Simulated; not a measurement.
The relaxed structure here is a generated cell of BP: the first start was made by placing the elements on the sites of a structure type, and the end was not matched to a known phase here, so it may be hypothetical. Known forms of BP include space group No. 216.

One stationary structure of BP. Space group P6₃/mmc (No. 194), NiAs type. Computed with PBE (plane waves to 420 eV, PAW, scalar-relativistic).

```xyz
4
Lattice="3.0653 0.0000 0.0000 -1.5326 2.6546 0.0000 0.0000 0.0000 5.0826" Properties=species:S:1:pos:R:3 pbc="T T T"
B      0.0000     0.0000     0.0000
B      0.0000     0.0000     2.5413
P      0.0000     1.7697     1.2707
P      1.5326     0.8849     3.8120
```

Volume per atom: 10.34 Å³
Band gap: no gap (metallic)
Density of states at the Fermi level: about 0.25 states/eV/atom (0.05 eV Fermi–Dirac broadening, 17×17×9 k-mesh)
Shortest distances: B–P 2.18 Å; B–B 2.54 Å; P–P 3.07 Å
k-mesh: 17×17×9

Band energies at high-symmetry points (eV from the Fermi level; labels of this space group; no spin-orbit coupling), from −5 eV up to 2.1 eV:

```csv
point,energies
Γ,-1.08 -1.08 0.20 1.17 1.17
M,-4.20 0.66 1.00 1.03
K,-4.54 -4.54 -4.31
A,-0.10 -0.10 -0.10 -0.10
L,-2.93 -2.93 -2.13 -2.13 -0.45 -0.45
H,0.02 0.02 0.32 0.32
```

No spin polarisation in the result.

The run could not lose the symmetry of its start, so the end can be a saddle point.

All atoms sit on sites fixed by symmetry, so only the cell could relax.
